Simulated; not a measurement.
According to plane-wave PAW PBE, K2Te in the anti-fluorite structure (Fm-3m) relaxes to a = 8.233 Å. Te has 8 nearest neighbours from 3.56 Å (cubic); K has 4 nearest neighbours from 3.56 Å (tetrahedral). Against the elements it lies at -1.03 eV/atom, with no fitted shifts.

The Kohn–Sham gap is 2.14 eV (indirect). The valence maximum lies at L and the conduction minimum at Γ. The electron mass is 0.30 mₑ (isotropic).

An equation-of-state fit gives a bulk modulus of 13.1 GPa.

The workflow started from an entry of the Crystallography Open Database (COD). Its standing as an ambient phase is unchecked. Symmetry was held in the PBE relaxation; whether a distortion lowers the energy is not shown. The references are the lowest solids computed at this level, not always the standard phases. Spin–orbit coupling is left out wherever it is not named.

Potentials: the later of the program's two PAW sets.
